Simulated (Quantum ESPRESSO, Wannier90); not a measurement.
# Wannier functions of TaS2 monolayer

```xyz
3
Lattice="3.3376 0.0000 0.0000 -1.6688 2.8905 0.0000 0.0000 0.0000 17.1014" Properties=species:S:1:pos:R:3 pbc="T T F"
Ta    -1.6688     0.9635    -0.0008
S      0.0000     0.0000    -1.5507
S      0.0000     0.0000     1.5507
```

Materials Project entry mp-10014; symmetrised, unrelaxed at this level. Level: PBEsol, spinors with spin-orbit coupling; pw.x of Quantum ESPRESSO at 47 Ry with PseudoDojo potentials, 12×12×1 k-points, Wannier90. Density: 12×12×1 mesh, cold smearing 0.01 Ry. The layer is cut from the bulk entry, unrelaxed, and repeats every 17.1 Å along c.

A tight-binding model is made by disentanglement and projection with no localisation steps (num_iter = 0), so the 22 orbitals stay atom-like: hydrogen-like Ta: d; S: p, axes along x, y, z; frozen window up to 3.00 eV relative to the Fermi level. It follows pw.x to 0.8 meV rms for states up to 1.0 eV relative to the Fermi level. Matrix elements depend on this choice of orbitals and windows.

Question: What are the on-site energies relative to the Fermi level, and how fast do the hoppings decay?

Answer: 
```
atom                   orbitals  energy (eV)
----  -------------------------  -----------
Ta1                   dz2↑ dz2↓         0.95
Ta1         dxz↑ dxz↓ dyz↑ dyz↓         2.13
Ta1   dx2-y2↑ dx2-y2↓ dxy↑ dxy↓         1.00
S2                      pz↑ pz↓        -1.67
S2              px↑ px↓ py↑ py↓        -1.60
S3                      pz↑ pz↓        -1.67
S3              px↑ px↓ py↑ py↓        -1.59
```

```json
[
 {"distance of the centres (Å)": "2–3", "largest modulus (eV)": "1.7"},
 {"distance of the centres (Å)": "3–4", "largest modulus (eV)": "1.1"},
 {"distance of the centres (Å)": "4–5", "largest modulus (eV)": "0.22"},
 {"distance of the centres (Å)": "5–6", "largest modulus (eV)": "0.093"},
 {"distance of the centres (Å)": "6–7", "largest modulus (eV)": "0.067"},
 {"distance of the centres (Å)": "7–8", "largest modulus (eV)": "0.015"},
 {"distance of the centres (Å)": "8–9", "largest modulus (eV)": "0.015"},
 {"distance of the centres (Å)": "9–10", "largest modulus (eV)": "0.011"},
 {"distance of the centres (Å)": "10–11", "largest modulus (eV)": "0.0071"},
 {"distance of the centres (Å)": "11–12", "largest modulus (eV)": "0.0020"},
 {"distance of the centres (Å)": "12–13", "largest modulus (eV)": "0.0011"}
]
```

Effective spin-orbit constants λ of λ L·S, from the same-site elements px↑–py↑ (λ/2) and dx2-y2↑–dxy↑ (λ), where they are among the larger elements: Ta1 d 0.23 eV.
